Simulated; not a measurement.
The numbers come from plane-wave PAW DFT: PBEsol, no spin polarisation, 420 eV, 6×6×6 Γ-centred k points, fermi-dirac occupations (width 0.1 eV). Nothing was relaxed.

Computed maps in the lattice plane spanned by b (left to right, 5.79 Å, 18 points from zero) and c (bottom to top, 5.79 Å, 18 points from zero), 60° apart, at height 0.250 along a. The fields are smooth PAW ones with compensation charges, not the true ones near nuclei.

Valence density. Digits on a logarithmic scale: 0 up to 0.03 e/Å³, each further digit a factor of 1.6, 9 from 1.3 e/Å³ up:
```
455654433455654444
467886533467886544
468999754468999754
458999975468999964
346999986557999985
334799996556799986
423468886555678875
433345665555556665
455554444455554444
567876433456665433
578998643468987533
589889864468999754
579857986458999964
468975897546999985
446898898534799986
334689987533468875
323467876532345665
333445555444334444
```

ELF. Ten even steps from '0' (0.00) to '9' (0.88):
```
125641000026641000
148997300168997210
159989841269989720
049846972158846971
017963884127964894
103898885113798996
100379985211378986
000014663111125662
136520121112111210
389996100135542100
599999820268887400
499427981169889830
299200796049836971
069700299217964894
118972499503898996
102899999600379985
000169998300014542
001102453101100111
```

Task: The cell is Ba₂ZnWO₆. Which atoms lie within 0.2 Å of this plane, and where (fractions of b and c)?

Result: Ba at (0.25, 0.25), O at (0.75, 0.25), O at (0.75, 0.75), O at (0.25, 0.75). The whole cell:
```yaml
crystal:
  lattice:
    - [0.00000, 4.09351, 4.09351]
    - [4.09351, 0.00000, 4.09351]
    - [4.09351, 4.09351, 0.00000]
  atoms:
    - { symbol: Ba, position: [0.25000, 0.25000, 0.25000] }
    - { symbol: Ba, position: [0.75000, 0.75000, 0.75000] }
    - { symbol: O, position: [0.75000, 0.25000, 0.25000] }
    - { symbol: O, position: [0.25000, 0.75000, 0.25000] }
    - { symbol: O, position: [0.25000, 0.75000, 0.75000] }
    - { symbol: O, position: [0.75000, 0.25000, 0.75000] }
    - { symbol: O, position: [0.25000, 0.25000, 0.75000] }
    - { symbol: O, position: [0.75000, 0.75000, 0.25000] }
    - { symbol: Zn, position: [0.00000, 0.00000, 0.00000] }
    - { symbol: W, position: [0.50000, 0.50000, 0.50000] }
```

Origin: a known structure type with other elements, at an estimated volume, so it need not be a known compound. Caveats: atoms or cell far from equilibrium.

Time and hardware: the run behind this (10 atoms in its input) needed 78 s on one thread (processor not recorded). The program was a development build.
